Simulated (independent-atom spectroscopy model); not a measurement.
**Ion backscattering of Te₈IrI₅**

Material: Te₈IrI₅, density 5.479 g/cm³ (from a DFT-relaxed cell). Calculated for a thin film: kinematic factor at the mean atomic weight, Rutherford cross section in the laboratory frame with L'Ecuyer screening, area = atoms × cross section. Energy loss, isotope splitting and nuclear resonances are left out, resolution is ideal, and atoms about as light as the ion give no peak.

Conditions: 0.3 MeV ¹H ions, scattering angle 170°.

| energy (keV) | assignment | relative intensity | kinematic factor | cross section (b/sr) |
| --- | --- | --- | --- | --- |
| 290.7 | I | 64.9 | 0.9690 | 39.7 |
| 290.7 | Te | 100.0 | 0.9691 | 38.3 |
| 293.8 | Ir | 26.8 | 0.9794 | 82.0 |
